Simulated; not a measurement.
Ba2Te: competing structures

Computed with an electronic-structure code, DFT PBE, scalar-relativistic, plane waves, PAW. All cells share a 420 eV cutoff and Γ-centred k meshes spaced at most about 0.3 Å⁻¹ (about 0.25 or finer for metals, 2π included). No spin polarisation.

Formation energies are uncorrected and refer to the elements' standard structures at the same level.

Temperature and zero-point effects are left out. Only the structures computed here compete, so a lower one can exist. The k mesh leaves some 4 meV/atom of noise in the energy of each metallic cell. These runs have no spin–orbit coupling, which can matter for Te. The reference form of Te is held partly by dispersion forces, which this level lacks.

Invented guesses were relaxed alike, and ends that match in structure were merged. ΔE counts from the first row. Coordination counts Te atoms around Ba (those within 1.25 times the shortest such distance or 1.15 times the sum of covalent radii). The ends were matched against large subsets of the Crystallography Open Database and the Materials Project, so a missing match doesn't prove that a structure is unreported.

```tsv
#	reached from	type and space group	atoms	Å³/atom	coordination	ΔE (meV/atom)	gap on mesh (eV)	in databases
1	Ba2N type (R-3m)	anti-cadmium chloride, R-3m (No. 166)	3	54.4	Ba 3	0	0.00	no match
2	CrI2 type (Cmc2_1)	Cmc2_1 (No. 36)	6	54.5	Ba 3	1	0.00	no match
3	Ti2O type (P-3m1)	anti-cadmium iodide, P-3m1 (No. 164)	3	54.5	Ba 3	6	0.00	no match
4	Tl2Au type (I4/mcm)	I4/mcm (No. 140)	6	46.5	Ba 4	31	0.00	no match
5	In2Bi type (Fmmm), changed on relaxing	I4/mmm (No. 139)	3	48.4	Ba 4	40	0.00	no match
6	PdF2 type (P4_2/mnm)	anti-rutile, P4_2/mnm (No. 136)	6	56.0	Ba 3	67	0.00	no match
```

The first two are tied within the noise. The first: Space group R-3m (No. 166), trigonal, a = 4.808 Å, c = 24.474 Å. Ba has 3 Te at 3.47 Å; Te has 6 Ba at 3.47 Å. Its energy over the elements is −1.10 eV/atom. A negative formation energy is needed for stability but isn't enough: competing phases decide. An observed structure of this formula, if there is one, may be missing.

```
Ba Te
1.0
     2.40409    1.38800    8.15807
    -2.40409    1.38800    8.15807
     0.00000   -2.77600    8.15807
Ba Te
2 1
Cartesian
  0.0000 0.0000 18.3958
  0.0000 0.0000 6.0784
  0.0000 0.0000 0.0000
```

The second: Space group Cmc2_1 (No. 36), orthorhombic, a = 4.778 Å, b = 8.306 Å, c = 16.472 Å. Around Ba on its first site lie 3 Te at 3.47–3.48 Å; Ba on its second site has 3 Te at 3.46 Å; Te has 6 Ba at 3.46–3.48 Å. Counting Te atoms around Ba, the first and the second both have Ba 3. Cells relaxed within their symmetry can be saddle points.

```cif
data_structure
_symmetry_space_group_name_H-M 'P 1'
_symmetry_Int_Tables_number 1
_cell_length_a 4.7911
_cell_length_b 4.7911
_cell_length_c 16.4717
_cell_angle_alpha 90.000
_cell_angle_beta 90.000
_cell_angle_gamma 120.183
_cell_volume 326.85
loop_
_atom_site_label
_atom_site_type_symbol
_atom_site_fract_x
_atom_site_fract_y
_atom_site_fract_z
_atom_site_occupancy
Ba1 Ba 0.66747 0.33253 0.75222 1
Ba2 Ba 0.33253 0.66747 0.25222 1
Ba3 Ba 0.99794 0.00206 0.50660 1
Ba4 Ba 0.00206 0.99794 0.00660 1
Te1 Te 0.33488 0.66512 0.88018 1
Te2 Te 0.66512 0.33488 0.38018 1
```
